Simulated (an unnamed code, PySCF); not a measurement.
## Data sheet of Cl2Mg (SMILES [Cl][Mg][Cl])

```
quantity                             value                                                                                                        level  conditions
--------------------------  --------------  -----------------------------------------------------------------------------------------------------------  ----------
dipole moment                       0.00 D                                                                                     M06-2X/def2-TZVPD, PySCF         [1]
dipole moment                       0.00 D                                                                                        PBE/def2-TZVPD, PySCF         [1]
dipole moment                       0.00 D                                                                                     r2SCAN/def2-TZVPD, PySCF         [2]
dipole moment                       0.00 D                                                                                      ωB97X/def2-TZVPD, PySCF         [2]
highest occupied level           -10.37 eV                                                                                     M06-2X/def2-TZVPD, PySCF         [1]
highest occupied level            -7.66 eV                                                                                        PBE/def2-TZVPD, PySCF         [1]
highest occupied level            -7.98 eV                                                                                     r2SCAN/def2-TZVPD, PySCF         [2]
highest occupied level           -11.48 eV                                                                                      ωB97X/def2-TZVPD, PySCF         [2]
mean static polarisability      48.8 bohr³                                                                                     M06-2X/def2-TZVPD, PySCF         [1]
mean static polarisability      52.7 bohr³                                                                                        PBE/def2-TZVPD, PySCF         [1]
mean static polarisability      50.1 bohr³                                                                                     r2SCAN/def2-TZVPD, PySCF         [2]
mean static polarisability      48.6 bohr³                                                                                      ωB97X/def2-TZVPD, PySCF         [2]
orbital gap                        8.92 eV                                                                                     M06-2X/def2-TZVPD, PySCF         [1]
orbital gap                        5.13 eV                                                                                        PBE/def2-TZVPD, PySCF         [1]
orbital gap                        5.93 eV                                                                                     r2SCAN/def2-TZVPD, PySCF         [2]
orbital gap                       11.39 eV                                                                                      ωB97X/def2-TZVPD, PySCF         [2]
atomisation energy          191.5 kcal/mol  CCSD(T)/CBS(def2-TZVPP,def2-QZVPP) + [CCSDT(Q) - CCSD(T)]/def2-TZVPP + [CCSDTQ - CCSDT(Q)]/def2-SVP, unnamed        [3]
atomisation energy De       191.3 kcal/mol                                                                 CCSD(T)/CBS(def2-TZVPPD,def2-QZVPPD), unnamed        [4]
```

[1] gas phase, geometry ωB97X-D3(BJ)/def2-TZVP. [2] gas phase, geometry B3LYP-D3(BJ)/def2-TZVP. [3] electronic, to ground-state atoms. No spin-orbit coupling. [4] geometry B3LYP-D3(BJ)/def2-TZVP (unnamed code). Frozen core, no spin-orbit coupling.

Each value carries the errors of the level beside it; levels differ from row to row.
